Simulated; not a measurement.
RbCl:
```
CELL_PARAMETERS angstrom
      3.88706     0.00000     0.00000
      0.00000     3.88706     0.00000
      0.00000     0.00000     3.88706
ATOMIC_POSITIONS crystal
  Rb 0.00000 0.00000 0.00000
  Cl 0.50000 0.50000 0.50000
```

Relaxed with PBEsol. Special points in fractions of this cell's reciprocal vectors: Γ (0.000, 0.000, 0.000); X (0.000, 0.500, 0.000); M (0.500, 0.500, 0.000); R (0.500, 0.500, 0.500).

### Question
List the band energies nearest the valence-band maximum at these points for PBEsol (plane waves, PAW).

### Answer
In eV from the valence-band maximum; about four levels below and three above (degenerate sets whole), none deeper than 8.9 eV; points with the same levels are listed once.

| k | below | above |
|---|---|---|
| Γ | -8.33 -8.33 -8.33 -0.09 -0.09 -0.09 | 4.94 6.07 6.07 |
| X | -8.25 -8.25 -1.65 -0.22 -0.22 | 7.50 8.23 8.38 |
| M | -8.19 -0.88 -0.88 0.00 | 6.09 6.84 8.80 8.80 |
| R | -8.70 -8.70 -8.70 -1.33 -1.33 -1.33 | 9.66 9.66 9.66 |

Space group Pm-3m (CsCl type). The first step of the workflow began from a Materials Project structure, measured or hypothetical; the Crystallography Open Database files this formula in space group No. 221, but the cells were not matched. It is not the phase usual at ambient conditions (space group No. 225). The PBEsol relaxation kept the symmetry of its start; its stability against distortions is not shown here. Scalar-relativistic: spin–orbit coupling is off unless named, which matters more the heavier the elements.

Potentials: the later of the program's two PAW sets.
